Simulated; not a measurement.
Question: Each is relaxed and computed with DFT-HSE06 with PAW potentials. Which alone has a direct gap?
(A) Rb2AgSbCl6, Fm-3m (Rb on 8c, Ag on 4b, Sb on 4a, Cl on 24e)
(B) KRb2TlF6, Fm-3m (K on 4b, Rb on 8c, Tl on 4a, F on 24e)
(C) Rb2NaPdF6, I4/mmm (Pearson symbol tI20)
(D) Rb2NaTlBr6, Fm-3m (Rb on 8c, Na on 4b, Tl on 4a, Br on 24e)

Answer: D, Rb2NaTlBr6, Fm-3m (Rb on 8c, Na on 4b, Tl on 4a, Br on 24e). Rb2NaTlBr6: gap 2.00 eV (direct); KRb2TlF6: gap 5.78 eV (indirect); Rb2AgSbCl6: gap 2.25 eV (indirect); Rb2NaPdF6: gap 2.80 eV (indirect). Spin orders computed, not proven ground states: Rb2NaPdF6, I4/mmm (Pearson symbol tI20) ferromagnetic. Standing as an ambient phase not checked: Rb2NaTlBr6, Fm-3m (Rb on 8c, Na on 4b, Tl on 4a, Br on 24e); KRb2TlF6, Fm-3m (K on 4b, Rb on 8c, Tl on 4a, F on 24e); Rb2AgSbCl6, Fm-3m (Rb on 8c, Ag on 4b, Sb on 4a, Cl on 24e); Rb2NaPdF6, I4/mmm (Pearson symbol tI20). All cells were relaxed under the symmetry of their starts (and spin orders); stability against distortions was not tested throughout. Rows with no word on spin ran without spin polarisation. Spin–orbit coupling is left out wherever it is not named.

Potentials: the later of the program's two PAW sets.
